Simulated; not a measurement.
HSi3:
```yaml
crystal:
  lattice:
    - [3.87302, 0.00000, 0.00000]
    - [-1.93651, 3.35413, 0.00000]
    - [0.00000, 0.00000, 46.00000]
  atoms:
    - { symbol: Si, position: [0.00000, 0.00000, 0.42351] }
    - { symbol: Si, position: [0.33333, 0.66667, 0.44001] }
    - { symbol: Si, position: [0.33333, 0.66667, 0.49142] }
    - { symbol: Si, position: [0.66667, 0.33333, 0.50858] }
    - { symbol: Si, position: [0.66667, 0.33333, 0.55999] }
    - { symbol: Si, position: [0.00000, 0.00000, 0.57649] }
    - { symbol: H, position: [0.00000, 0.00000, 0.39079] }
    - { symbol: H, position: [0.00000, 0.00000, 0.60921] }
```
Free-standing layer in the xy plane with vacuum along z and no interaction between images.

Relaxed with PBE. Special points in fractions of this cell's reciprocal vectors: Γ (0.000, 0.000, 0.000); M (0.500, 0.000, 0.000); K (0.333, 0.333, 0.000).

### Question
List the band energies nearest the valence-band maximum at these points for DFT-PBE with PAW potentials.

### Answer
In eV from the valence-band maximum; about four levels below and three above (degenerate sets whole), none deeper than 8.9 eV; points with the same levels are listed once.

| k | below | above |
|---|---|---|
| Γ | -0.46 -0.46 0.00 0.00 | 1.73 2.10 2.57 |
| M | -2.42 -1.88 -1.76 -1.25 | 1.14 1.78 1.84 |
| K | -3.50 -2.89 -2.16 -2.16 | 2.53 2.67 2.67 |

Space group P-3m1 (diamond (111) sheet of 3 bilayers). The layer was typed in or built on a layer type; whether it exists free-standing was not checked. The PBE relaxation kept the symmetry of its start; its stability against distortions is not shown here.

Potentials: the later of the program's two PAW sets.
